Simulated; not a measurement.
## CmGe2 in the MoSi2-type structure

Method: PBE+U (U_eff = 2 eV on Cm 5f), scalar-relativistic; collinear spin; PAW, 420 eV, Γ-centred 10×10×10 mesh, 0.05 eV Gaussian smearing; PAW files: the program's generated set soft_2.

```cif
data_structure
_symmetry_space_group_name_H-M 'P 1'
_symmetry_Int_Tables_number 1
_cell_length_a 5.0886
_cell_length_b 5.0886
_cell_length_c 5.0886
_cell_angle_alpha 131.119
_cell_angle_beta 131.119
_cell_angle_gamma 71.624
_cell_volume 73.17
loop_
_atom_site_label
_atom_site_type_symbol
_atom_site_fract_x
_atom_site_fract_y
_atom_site_fract_z
_atom_site_occupancy
Cm1 Cm 0.00000 0.00000 0.00000 1
Ge1 Ge 0.35512 0.35512 0.00000 1
Ge2 Ge 0.64488 0.64488 0.00000 1
```

The cell came from substitution into a structure type; no database entry of this phase was matched, which doesn't show that none exists.

The geometry is fixed. Moments are started on Cm in several ways. q is the propagation vector of an order in a doubled cell, in units of this cell's reciprocal vectors; doubled cells take an equivalent mesh or are counted from a ferromagnetic run in the same cell, unless said otherwise. Energies count from the first row, the state in which the cell was relaxed.

The starts:
- ferromagnetic
- no spin polarisation
- antiparallel, q = (0, 0, 1/2)
- antiparallel, q = (0, 1/2, 0)
- antiparallel, q = (1/2, 1/2, 1/2)

(1) Which start ends lowest?

Answer:

(1) Lowest: antiparallel, q = (0, 1/2, 0).

```csv
start,largest typed moment (μB),ΔE (meV/atom),gap on the mesh (eV),P (GPa),final spin moments (μB)
ferromagnetic,7.46*,0.0,metal,0.0,Cm 6.78
no spin polarisation,0.00,1944.3,metal,-1.9,none
"antiparallel, q = (0, 0, 1/2)",7.00*,0.9,metal,0.0,"Cm 6.78, -6.78"
"antiparallel, q = (0, 1/2, 0)",7.00*,-6.8,metal,0.0,"Cm 6.81, -6.81"
"antiparallel, q = (1/2, 1/2, 1/2)",7.00*,0.1,metal,0.0,"Cm 6.78, -6.78"
```

A star marks runs that didn't start from the typed moments alone: they went on from the state of an earlier run.

The program noted a lower state or an instability beside: antiparallel, q = (0, 0, 1/2); antiparallel, q = (1/2, 1/2, 1/2). The lower rows of the table may be what it saw.

The atoms aren't at rest in: no spin polarisation (forces up to 0.22 eV/Å), so relaxing would lower that row.

The row without spin polarisation prices the pairing of the open shell's electrons, in one of several fillings that the shell can take under U, not a magnetic ordering energy.

Only orders that fit these small cells were tried, so the real crystal's order may be another.

Spin–orbit coupling is left out. Site moments are of spin, integrated over atomic spheres.

The open shells may stand above their lowest state.

Wall time of the runs, where recorded: PBE+U single point (5 runs, 3 to 6 atoms), 18 to 97 s each; PBE+U fixed-volume relaxation (3 atoms), 53 s. They ran on 2 threads of Arm Neoverse V1. Launch command: `dft run input.yaml --threads 2 --pin off --max-ram 3072MiB --backend cpu --events-out ev --progress --plain --runs-dir out`. Each time covers all that its run computed. The hosts were shared, so the times are rough. The program was a development build.
